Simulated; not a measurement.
**Is this SiBr5 stable against decomposition?**

Level of theory: DFT PBE, scalar-relativistic, plane waves, PAW. Settings: cutoff 420 eV, Γ-centred meshes spaced at most about 0.3 Å⁻¹, and about 0.25 Å⁻¹ or finer for metals (2π included), Gaussian smearing. No spin polarisation.

Formation energies are uncorrected and refer to the elements' standard structures at the same level. The references include crystalline Br.

All energies are static (0 K, no zero-point motion). No dispersion correction is applied, so the spacing and binding between layers, chains or molecules are poorly described (SiBr5 Immm, SiBr4 P2_1/c). In SiBr5 Immm an odd number of electrons in the primitive cell allows no gap without spin; a larger cell or a magnetic state could open one. The reference form of Br is held partly by dispersion forces, which this level lacks.

The competitors are the elements and 3 reference phases of this chemical system (from databases or known types: SiBr2, SiBr3, SiBr4), relaxed at the same level; other known phases may be missing.

The candidate was reached from: random cell.

Space group Immm (No. 71). a = 5.288 Å, b = 6.795 Å, c = 13.194 Å, α = 90.00°, β = 90.00°, γ = 90.00°
| atom | site | symmetry | x | y | z |
| --- | --- | --- | --- | --- | --- |
| Si | 2a | mmm | 0.0000 | 0.0000 | 0.0000 |
| Br | 2b | mmm | 0.5000 | 0.0000 | 0.0000 |
| Br | 8l | m.. | 0.5000 | 0.2601 | 0.6258 |

The lowest competing mixture at this composition:

| phase | space group | source | share of atoms | ΔE_f (eV/atom) |
| --- | --- | --- | --- | --- |
| Br | - | element | 0.1667 | 0.000 |
| SiBr4 | P2_1/c (No. 14) | Materials Project | 0.8333 | -0.835 |

Q: What are the hull's energy here, the candidate's formation energy and its margin?

A: The hull lies at -0.696 eV/atom, the weighted sum of the last column. The candidate has -0.320 eV/atom, which is 0.38 eV/atom above it. The candidate matches no cell in the subsets of the Crystallography Open Database and the Materials Project at hand. A phase this far over the hull is unlikely to be made.
